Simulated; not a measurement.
Q: MgTe in space group P6_3mc (No. 186; Mg on 2a, Mg on 2b, Te on 2a, Te on 2b) is relaxed with plane-wave PAW LDA. What lattice parameters of the conventional cell result?

A: a = 4.506 Å, c = 14.689 Å.

Q: Give the free coordinates with the occupied sites.

A: In one choice of origin and axes:

```tsv
atom	site	symmetry	x	y	z
Mg	2a	3m.	0.0000	0.0000	0.0006
Mg	2b	3m.	0.3333	0.6667	0.2501
Te	2a	3m.	0.0000	0.0000	0.3127
Te	2b	3m.	0.3333	0.6667	0.0622
```

Q: Is it a metal or does it have a gap at this level?

A: A gap of 2.40 eV, direct.

The cell is a constructed one: a structure type filled with these elements; the Crystallography Open Database files this formula in space group No. 186, but the cells were not matched. Its standing as an ambient phase is unchecked. Symmetry was held in the LDA relaxation; whether a distortion lowers the energy is not shown. Spin–orbit coupling is left out wherever it is not named.

Potentials: the later of the program's two PAW sets.
